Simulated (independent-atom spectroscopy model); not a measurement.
Simulated survey. Each area is atoms × Dirac-Hartree-Slater cross section × dipole angular factor (unpolarised light) × TPP-2M mean free path, with flat transmission and tabulated elemental binding energies, so there are no chemical shifts. The TPP-2M gap parameter is set to 0, which shortens the paths if the solid is an insulator. Listed are full shells bound by more than 14 eV, with kinetic energy above 150 eV and area above 1 % of the strongest (a doublet is listed only if both partners pass the cuts on binding and kinetic energy, and then whole if its stronger partner passes 1 %); Auger lines and the 2s levels of N, O and F are left out, and shallow levels are bands in real solids. Conditions: photon energy 1486.7 eV, 45° between source and analyser; density 4.684 g/cm³.

Problem. Which composition gives this spectrum?

| binding energy (eV) | relative intensity |
| --- | --- |
| 30.5 | 3.6 |
| 63.5 | 6.5 |
| 73.5 | 10.3 |
| 94.6 | 4.1 |
| 117.8 | 100.0 |
| 122.2 | 78.4 |
| 136.0 | 4.0 |
| 385.0 | 90.6 |
| 405.7 | 62.0 |
| 609.5 | 37.1 |
| 720.5 | 11.4 |
| 846.2 | 8.6 |
| 1070.8 | 53.2 |

In this model the signal per atom, relative to the largest, is 0.266 for the peak at 1070.8, 1.00 for the peak at 117.8.

A. Na₃Tl
B. NaTl
C. Na₃Tl₄
D. Na₂Tl

Solution. D. Assignments: 30.5 Na 2p, 63.5 Na 2s, 73.5 Tl 5p3/2, 94.6 Tl 5p1/2, 117.8 Tl 4f7/2, 122.2 Tl 4f5/2, 136.0 Tl 5s, 385.0 Tl 4d5/2, 405.7 Tl 4d3/2, 609.5 Tl 4p3/2, 720.5 Tl 4p1/2, 846.2 Tl 4s, 1070.8 Na 1s. Intensity over signal per atom gives Na 53.2/0.266 ≈ 200, Tl 100.0/1.00 ≈ 100, in the ratio 2 : 1.
